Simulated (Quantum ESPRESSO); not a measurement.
**Quadrupole interaction in CaBr$_{2}$ (changed cell)**

```yaml
crystal:
  lattice:
    - [6.65497, 0.00000, 0.00000]
    - [0.00000, 6.90553, 0.00000]
    - [0.00000, 0.00000, 4.36577]
  atoms:
    - { symbol: Ca, position: [0.00000, 0.00000, 0.00000] }
    - { symbol: Ca, position: [0.50000, 0.50000, 0.50000] }
    - { symbol: Br, position: [0.27130, 0.33166, 0.00000] }
    - { symbol: Br, position: [0.72870, 0.66834, 0.00000] }
    - { symbol: Br, position: [0.77130, 0.16834, 0.50000] }
    - { symbol: Br, position: [0.22870, 0.83166, 0.50000] }
```
The cell was made here from a computed Materials Project entry: Br3 and its equivalents moved by 0.04 Å along (-0.69, 0.72, 0.00), space group kept. The parent is CaBr2 in Pnnm; whether this form has been observed was not checked. Stability against distortions was not tested.

Principal values are ordered |Vxx| ≤ |Vyy| ≤ |Vzz|, η = (Vxx − Vyy)/Vzz, and C_Q = eQVzz/h is given by its size. Cores are frozen. Against all-electron runs on small test molecules, this scheme's |Vzz| missed by −5 % on Br. Ca had no test against all-electron runs. Static lattice: thermal averaging is not included.

Quadrupole moments taken as inputs (sizes, barn, from the tables of PySCF and pymatgen): ⁴³Ca 0.0408, ⁷⁹Br 0.313.

Question: What do the calculations give at each independent site (field gradients by a PBE PAW density (pw.x of a modified build of Quantum ESPRESSO, JTH datasets) with the all-electron reconstruction of Petrilli and co-workers, 20 Ha, k-mesh 4×4×5 through Γ)?…

Answer: 
```csv
site,site symmetry,Vzz (a.u.),η_Q,∣C_Q∣ (MHz)
"Ca (atoms 1, 2)",2/m,-0.067,0.29,0.64 (⁴³Ca)
"Br (atoms 3, 4, 5, 6)",m,-1.205,0.51,88.6 (⁷⁹Br)
```
